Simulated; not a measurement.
The relaxed structure here is a generated cell of WC: the first start was made by placing the elements on the sites of a structure type, and the end was not matched to a known phase here, so it may be hypothetical. Known forms of WC include space group No. 187.

One stationary structure of WC. Space group P6₃mc (No. 186), wurtzite type. These are PBEsol (plane waves to 420 eV, PAW, scalar-relativistic) values and carry that method's errors.

```xyz
4
Lattice="3.0911 0.0000 0.0000 -1.5456 2.6770 0.0000 0.0000 0.0000 5.9731" Properties=species:S:1:pos:R:3 pbc="T T T"
W      1.5456     0.8923     5.8397
W      0.0000     1.7847     2.8532
C      1.5456     0.8923     3.8677
C      0.0000     1.7847     0.8812
```

For WC, the volume per atom comes out as 12.36 Å³. The band gap comes out as no gap (metallic), the density of states at the Fermi level comes out as about 0.22 states/eV/atom (0.05 eV Fermi–Dirac broadening, 17×17×8 k-mesh) and the shortest distances is C–W 1.97 Å; W–W 3.09 Å; C–C 3.09 Å. The k-mesh is 17×17×8.

Band energies at high-symmetry points (eV from the Fermi level; labels of this space group; no spin-orbit coupling), from −5 eV up to 1.1 eV:

```
point                                             energies
-----  ---------------------------------------------------
Γ                 -4.37 -4.37 -3.57 -3.57 -0.35 -0.35 0.18
M                      -4.81 -4.46 -3.49 -1.97 -1.89 -0.10
K      -4.69 -4.69 -4.50 -3.85 -3.85 -1.13 -1.13 0.31 0.31
A              -4.03 -4.03 -4.03 -4.03 0.50 0.50 0.50 0.50
L                      -4.22 -4.22 -3.46 -3.46 -0.60 -0.60
H                        -2.52 -2.52 -1.31 -1.31 0.63 0.63
```

No spin polarisation in the result.

The run could not lose the symmetry of its start; a randomly shaken copy of 8 atoms returns to this structure.
